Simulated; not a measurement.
CdTe (wurtzite, space group No. 186) under volume change, plane-wave PAW PBEsol, shape and atoms relaxed at each volume.

```csv
V (Å³/atom),E − E(relaxed) (meV/atom),P (GPa),gap on the k-mesh (eV)
31.106,42.5,4.85,0.97
32.131,17.8,2.95,0.88
33.157,4.2,1.35,0.78
34.182,0.0,0.00,0.69
35.208,3.7,-1.13,0.60
36.233,14.1,-2.08,0.51
37.259,30.1,-2.88,0.44
```

What does a third-order Birch–Murnaghan fit give for V₀, B₀ and B′?

V₀ = 34.18 Å³/atom, B₀ = 41.1 GPa, B′ = 4.8.

How does the gap respond to pressure near equilibrium?

dE_g/d ln V ≈ -3.0 eV, so dE_g/dP = −(dE_g/d ln V)/B₀ ≈ 73 meV/GPa (for the gap sampled on this mesh).

Space group P6_3mc (wurtzite). The first step of the workflow began from a Materials Project structure, measured or hypothetical; the Crystallography Open Database copy checked does not list it. It is not the phase usual at ambient conditions (space group No. 216). Symmetry was held in the PBEsol relaxation; whether a distortion lowers the energy is not shown. Spin–orbit coupling is left out wherever it is not named.

Potentials: the earlier of the program's two PAW sets. The files were generated under PBE; for other functionals the program regenerates the frozen cores, and for LDA and PBEsol the local potential too.
